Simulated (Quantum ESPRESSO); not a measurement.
LiGaH$_{4}$: field gradients at the nuclei

```
GaLiH4
1.0
    3.21235    -3.46443     0.00000
    3.21235     3.46443     0.00000
    0.00000     0.00000     6.08969
Li Ga H
2 2 8
Cartesian
  3.21235  -0.51045   4.56727
  3.21235   0.51045   1.52242
  3.21235   2.23297   4.56727
  3.21235  -2.23297   1.52242
  3.21235   1.21837   3.33246
  3.21235  -1.21837   2.75723
  3.21235  -1.21837   0.28762
  3.21235   1.21837   5.80207
  5.13610  -0.33910   4.56727
  1.28860   0.33910   1.52242
  5.13610   0.33910   1.52242
  1.28860  -0.33910   4.56727
```
The cell comes from the Materials Project (a computed structure). It is LiGaH4 in Cmcm; whether this form has been observed was not checked. Stability against distortions was not tested. Forces on the atoms reach 0.13 eV/Å at this level.

Principal values are ordered |Vxx| ≤ |Vyy| ≤ |Vzz|, η = (Vxx − Vyy)/Vzz, and C_Q = eQVzz/h is given by its size. Cores are frozen. Against all-electron runs on small test molecules, this scheme's |Vzz| missed by −8 % on Ga, −3 to +1 % on H.

Quadrupole moments taken as inputs (sizes, barn, from the tables of PySCF and pymatgen): ⁷Li 0.0401, ⁶⁹Ga 0.171, ²H 0.00286.

Question: What do the calculations give at each independent site (field gradients by the PAW reconstruction of the field gradient on a scalar-relativistic PBE ground state (a modified build of Quantum ESPRESSO, JTH datasets), 30 Ha, k-mesh 5×5×4 through Γ)?

Answer: 
```
site                      site symmetry  Vzz (a.u.)   η_Q       ∣C_Q∣ (MHz)
------------------------  -------------  ----------  ----  ----------------
Li (atoms 1, 2)                     m2m  under 0.02     –  under 0.19 (⁷Li)
Ga (atoms 3, 4)                     m2m       0.441  0.33       17.7 (⁶⁹Ga)
H1 (atoms 5, 6, 7, 8)                 m       0.115  0.17        0.077 (²H)
H2 (atoms 9, 10, 11, 12)              m       0.124  0.09        0.083 (²H)
```
